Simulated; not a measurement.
A starting guess for SrTe:

```
CELL_PARAMETERS angstrom
      0.00000     3.23500     3.23500
      3.23500     0.00000     3.23500
      3.23500     3.23500     0.00000
ATOMIC_POSITIONS crystal
  Sr 0.00000 0.00000 0.00000
  Te 0.50000 0.50000 0.50000
```

### Question
What pressure does plane-wave PAW r²SCAN find here?

### Answer
4.7 GPa.

### Question
Cell and atoms are relaxed under the start's symmetry. What changes?

### Answer
The volume grows by 11.4 % and the energy changes by -51 meV/atom; space group Fm-3m. Structure at the end of this first relaxation, on a coarse k-mesh:
```
CELL_PARAMETERS angstrom
      0.00000     3.35322     3.35322
      3.35322     0.00000     3.35322
      3.35322     3.35322     0.00000
ATOMIC_POSITIONS crystal
  Sr 0.00000 0.00000 0.00000
  Te 0.50000 0.50000 0.50000
```

The r²SCAN relaxation kept the symmetry of its start. Scalar-relativistic: spin–orbit coupling is off unless named, which matters more the heavier the elements.

Potentials: the later of the program's two PAW sets.
